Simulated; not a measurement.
Input:

In₂O₃:
```
CELL_PARAMETERS angstrom
      2.75636     1.59138     4.84469
     -2.75636     1.59138     4.84469
      0.00000    -3.18277     4.84469
ATOMIC_POSITIONS crystal
  In 0.14255 0.14255 0.14255
  In 0.85745 0.85745 0.85745
  In 0.35745 0.35745 0.35745
  In 0.64255 0.64255 0.64255
  O  0.54580 0.25000 0.95420
  O  0.45420 0.75000 0.04580
  O  0.95420 0.54580 0.25000
  O  0.04580 0.45420 0.75000
  O  0.25000 0.95420 0.54580
  O  0.75000 0.04580 0.45420
```

This is the PBEsol-relaxed structure.

Task: All from PBEsol (plane waves, PAW), unless another level is named. Predict the electron effective mass.

Result: 0.15 mₑ (isotropic).

Task: Next, the gap with spin–orbit coupling?

Result: 1.11 eV.

Task: What about the weight of the conduction-edge state by species (Voronoi cells)?

Result: O 52 %, In 48 %.

Task: Predict the weight of the valence-edge state by species (Voronoi cells).

Result: O 94 %, In 6 %.

Space group R-3c (corundum). The first step of the workflow began from a Materials Project structure, measured or hypothetical; the Crystallography Open Database files this formula in space group No. 167, but the cells were not matched. It is not the phase usual at ambient conditions (space group No. 206). The PBEsol relaxation kept the symmetry of its start; whether a distortion lowers the energy is not shown. Scalar-relativistic: spin–orbit coupling is off unless named, which matters more the heavier the elements.

Potentials: the earlier of the program's two PAW sets. The files were generated under PBE; for other functionals the program regenerates the frozen cores, and for LDA and PBEsol the local potential too.
